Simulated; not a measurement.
Input:

Te3As2:
```
Te3As2
1.0
    2.03350     1.17404    10.21083
   -2.03350     1.17404    10.21083
    0.00000    -2.34808    10.21083
As Te
2 3
Cartesian
  0.00000   0.00000  12.06507
  0.00000   0.00000  18.56742
  0.00000   0.00000   0.00000
  0.00000   0.00000   6.77062
  0.00000   0.00000  23.86187
```

This is the r²SCAN-relaxed structure.

Task: All from DFT-r²SCAN with PAW potentials, unless another level is named. Estimate the electron effective mass.

Result: 0.051, 0.062, 0.13 mₑ (principal values).

Task: Give the smallest direct gap on the standard path.

Result: 0.44 eV.

Task: What about the band gap?

Result: 0.37 eV (indirect).

Space group R-3m. The start of the workflow was typed in or built on a structure type; neither database checked (COD, Materials Project) lists it. COD files the formula under space group No. 12. Whether it is the stable phase at ambient conditions was not checked. Symmetry was held in the r²SCAN relaxation; its stability against distortions is not shown here. The volume moved by 23 % from the start of the relaxation. Spin–orbit coupling is left out wherever it is not named.

Potentials: the earlier of the program's two PAW sets. The files were generated under PBE; for other functionals the program regenerates the frozen cores, and for LDA and PBEsol the local potential too.
